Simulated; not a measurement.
Ge (hcp (Mg type), space group No. 194) at seven volumes, plane-wave PAW PBE, shape and atoms relaxed at each. One row is withheld.

```csv
V (Å³/atom),P (GPa)
17.561,7.64
18.140,?
18.719,2.07
19.298,0.00
19.877,-1.72
20.456,-3.21
21.035,-4.45
```

Fit the shown pressures and predict the withheld one.

P = (3/2)B₀(x^(7/2) − x^(5/2))[1 + (3/4)(B′ − 4)(x − 1)] with x = (V₀/V)^(2/3). Least squares on the six rows gives V₀ = 19.298 Å³/atom, B₀ = 63.8 GPa, B′ = 5.02. At V = 18.140, x = 1.0421 and P = 4.61 GPa. The run itself gave 4.61 GPa.

Space group P6_3/mmc (hcp (Mg type)). A made-up cell: these elements were put on the sites of a structure type; the Crystallography Open Database copy checked does not list it. It is not the phase usual at ambient conditions (space group No. 227). Symmetry was held in the PBE relaxation; whether a distortion lowers the energy is not shown.

Potentials: the later of the program's two PAW sets.
